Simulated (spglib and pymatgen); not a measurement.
# GaNi3 in Pm-3m

```cif
data_GaNi3
_chemical_formula_sum 'Ga1 Ni3'
_space_group_name_H-M_alt 'Pm-3m'
_space_group_IT_number 221
_space_group_name_Hall '-P 4 2 3'
_cell_length_a 3.53654
_cell_length_b 3.53654
_cell_length_c 3.53654
_cell_angle_alpha 90.000
_cell_angle_beta 90.000
_cell_angle_gamma 90.000
loop_
_atom_site_label
_atom_site_type_symbol
_atom_site_symmetry_multiplicity
_atom_site_Wyckoff_symbol
_atom_site_fract_x
_atom_site_fract_y
_atom_site_fract_z
_atom_site_occupancy
Ga1 Ga 1 a 0.00000 0.00000 0.00000 1
Ni1 Ni 3 c 0.00000 0.50000 0.50000 1
```

Question: Do the factor-group analysis of the Γ-point phonons.

Answer: Point group m-3m, 4 atoms in the primitive cell, 12 modes. Γ = 3T1u + T2u. Acoustic: T1u. IR active: 2T1u. Raman active: none. Silent: T2u. (Labels as in phonopy's character tables, standard setting.)

Question: Which tensor components does the point group allow?

Answer: Point group: m-3m
Centre of inversion: yes
Chiral (Sohncke) group: no
Spontaneous polarisation: forbidden
Dielectric tensor: 1 independent; non-zero ε11, ε22, ε33
Piezoelectric tensor: all zero
Elastic tensor: 3 independent; non-zero C11, C12, C13, C22, C23, C33, C44, C55, C66

(Cartesian frame: a along x, b in the xy plane; Voigt indices.)

Coordinates from mp-815 of the Materials Project (computed, not measured). Analysis: spglib and pymatgen, 0.01 Å.
